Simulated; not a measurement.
MoSi2-type ThCd2

Computed with an electronic-structure code (plane waves, PAW, 420 eV cutoff): PBEsol, scalar-relativistic, no spin polarisation, Γ-centred 12×12×12 mesh, 0.05 eV Gaussian smearing. The datasets are the program's generated set soft_2.

```
CELL_PARAMETERS angstrom
-1.67726 1.67726 6.45482
1.67726 -1.67726 6.45482
1.67726 1.67726 -6.45482
ATOMIC_POSITIONS crystal
Th 0.00000 0.00000 0.00000
Cd 0.31861 0.31861 0.00000
Cd 0.68139 0.68139 0.00000
```

The structure was built from a prototype; whether the compound forms in it isn't claimed.

Cell and atoms are those of this level's equilibrium.

The cell has space group I4/mmm (read at 0.01 Å). In it the stress is -0.03, -0.03, -0.02, 0.00, 0.00, 0.00 GPa and the largest force component 0.004 eV/Å. Each change below starts from this cell, without further relaxation. Stress is in GPa, positive in compression, in the order xx, yy, zz, yz, xz, xy; energies are counted from the cell above and are free energies with the smearing's entropy, which match forces and stress in a metal.

Task: One atom was moved along a Cartesian axis, and these forces appeared. Which atom, and about how far?
```tsv
atom	Fx (eV/Å)	Fy	Fz
Th1	0.000	-0.059	0.000
Cd2	0.000	0.029	-0.005
Cd3	0.000	0.029	0.005
```

Result: Atom 1 (Th) is moved by 0.02 Å along y; the energy changes by 0.6 meV per cell.

Task: What stress follows from an engineering strain of 1 % in yy, atoms carried along?

Result: -0.47, -1.06, -0.60, 0.00, 0.00, 0.00 GPa; the energy changes by 2.5 meV per cell.
The change of the stress over the strain gives a clamped-atom stiffness of about 103 GPa for this component, a secant value that lies under the elastic constant in tension and over it in compression, by several per cent for each per cent of strain.
In a harmonic crystal the energy would rise by V(½Cε² − σ₀ε), with σ₀ the stress of the unstrained cell, = 2.5 meV, which matches.

These numbers lack spin–orbit coupling.

Time and hardware: 3 timed runs behind this (PBEsol single point; inputs of 3 atoms) took 14 to 46 s of wall time each, on 4 threads (processor not recorded). Launch command: `dft run input.yaml --threads 4 --pin off --max-ram 4096MiB --backend cpu --events-out ev --progress --plain --runs-dir out`. The program was a development build.
